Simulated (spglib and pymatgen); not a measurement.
**Sr₂Sb structure problem**

Given:

```
CELL_PARAMETERS angstrom
     -2.52736     2.52736     8.91745
      2.52736    -2.52736     8.91745
      2.52736     2.52736    -8.91745
ATOMIC_POSITIONS crystal
  Sr 0.00000 0.50000 0.50000
  Sr 0.50000 0.00000 0.50000
  Sr 0.32191 0.32191 0.00000
  Sr 0.67809 0.67809 0.00000
  Sb 0.13467 0.13467 0.00000
  Sb 0.86533 0.86533 0.00000
```

Q: What is the symmetry of this crystal? Give space group, standard cell and sites.

A: Tetragonal, point group 4/mmm, Pearson symbol tI12; the primitive cell holds 6 atoms. Sites, in one of the equivalent choices of origin:

Space group I4/mmm (No. 139); a = b = 5.0547 Å, c = 17.8349 Å, α = β = γ = 90.00°

```
atom  site  symmetry       x       y       z
----  ----  --------  ------  ------  ------
Sr      4c      mmm.  0.0000  0.5000  0.0000
Sr      4e       4mm  0.0000  0.0000  0.3219
Sb      4e       4mm  0.0000  0.0000  0.1347
```

Coordinates from mp-15624 of the Materials Project (computed, not measured). Analysis: spglib and pymatgen, 0.01 Å.
